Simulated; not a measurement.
LaSF:
```yaml
crystal:
  lattice:
    - [4.05476, 0.00000, 0.00000]
    - [0.00000, 4.05476, 0.00000]
    - [0.00000, 0.00000, 6.97069]
  atoms:
    - { symbol: La, position: [0.00000, 0.50000, 0.77004] }
    - { symbol: La, position: [0.50000, 0.00000, 0.22996] }
    - { symbol: S, position: [0.50000, 0.00000, 0.65166] }
    - { symbol: S, position: [0.00000, 0.50000, 0.34834] }
    - { symbol: F, position: [0.50000, 0.50000, 0.00000] }
    - { symbol: F, position: [0.00000, 0.00000, 0.00000] }
```

Relaxed with r²SCAN. Special points in fractions of this cell's reciprocal vectors: Γ (0.000, 0.000, 0.000); X (0.000, 0.500, 0.000); M (0.500, 0.500, 0.000); Z (0.000, 0.000, 0.500); R (0.000, 0.500, 0.500); A (0.500, 0.500, 0.500).

List the band energies nearest the valence-band maximum at these points for plane-wave PAW r²SCAN.

In eV from the valence-band maximum; about four levels below and three above (degenerate sets whole), none deeper than 8.9 eV; points with the same levels are listed once.

| k | below | above |
|---|---|---|
| Γ | -1.28 -1.28 -0.08 -0.08 0.00 | 1.87 3.17 3.70 3.70 3.70 |
| X | -1.65 -1.65 -0.93 -0.93 | 3.59 3.59 3.86 3.86 3.87 3.87 |
| M | -1.23 -1.23 -0.53 -0.53 | 3.58 3.58 3.77 3.77 |
| Z | -1.17 -1.17 -0.65 -0.17 -0.17 | 2.42 2.59 3.71 3.71 3.71 |
| R | -1.59 -1.59 -0.89 -0.89 | 3.58 3.58 3.84 3.84 |
| A | -1.07 -1.07 -0.51 -0.51 | 3.60 3.60 3.73 3.73 |

Space group P4/nmm. The first step of the workflow began from a Materials Project structure, measured or hypothetical; the Crystallography Open Database files this formula in space group No. 129, but the cells were not matched. Its standing as an ambient phase is unchecked. The cell was relaxed with r²SCAN under the symmetry of its start; its stability against distortions is not shown here. Scalar-relativistic: spin–orbit coupling is off unless named, which matters more the heavier the elements.

Potentials: the later of the program's two PAW sets.
